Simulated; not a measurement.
Given:

hypothetical Sc (diamond)

Space group Fd-3m, origin choice 1 (No. 227); a = b = c = 6.258 Å, α = β = γ = 90.00°

```json
[
 {"atom": "Sc", "site": "8b", "symmetry": "-43m", "x": "0.5000", "y": "0.5000", "z": "0.5000"}
]
```
(The calculation used a cell of 2 atoms; values per cell refer to that cell.)

This relaxed cell (volume V₀) is scaled evenly in all directions, its shape held. Symmetry pins the atoms to their sites.

All values below come from PBEsol (plane waves to 420 eV, PAW, scalar-relativistic). k mesh 13×13×13 (Γ-centred), Fermi-Dirac smearing 0.05 eV. The energy includes the smearing's −TS. Stress and pressure are positive under compression. Sc is run without spin polarisation. Sc was placed on the diamond prototype; in this space group it isn't among the measured cells at hand, so it is a hypothetical phase, unless it forms under other conditions; the measured ambient cells at hand have space group No. 194. Sc was relaxed with its symmetry unable to fall. ΔE is measured from the relaxed starting cell.

The scan covers V/V₀ from 0.940 to 1.060 in 13 points.

**Question.** What pressure does the cell carry at V/V₀ = 0.940?

**Answer.** 1.1 GPa.

**Question.** What is ΔE at V/V₀ = 0.940?

**Answer.** 6 meV/atom.

(A scan under strain: stresses follow from slopes of the energy per volume, elastic moduli from its curvatures.)
